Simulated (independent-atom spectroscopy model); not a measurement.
**TbZn: electron backscattering and penetration**

Material: TbZn, density 8.214 g/cm³ (from a cell in the Crystallography Open Database). Monte Carlo simulation with 6000 electron tracks, free-atom Dirac elastic cross sections and the Joy-Luo stopping power; no straggling, secondaries or channelling.

Beam tilt 30° from the normal.

| beam (keV) | backscatter coefficient | mean exit energy / beam energy | depth holding 99 % of tracks (nm) | median deposition depth (nm) | radius holding 90 % of exits (nm) |
| --- | --- | --- | --- | --- | --- |
| 3 | 0.41 | 0.73 | 65 | 18 | 33 |
| 25 | 0.46 | 0.76 | 1600 | 460 | 880 |
| 50 | 0.46 | 0.76 | 5100 | 1400 | 2800 |

Run: 2.0 s of CPU time on 1 thread of Intel(R) Xeon(R) Processor @ 2.60GHz (shared host), peak memory 0.87 GiB.
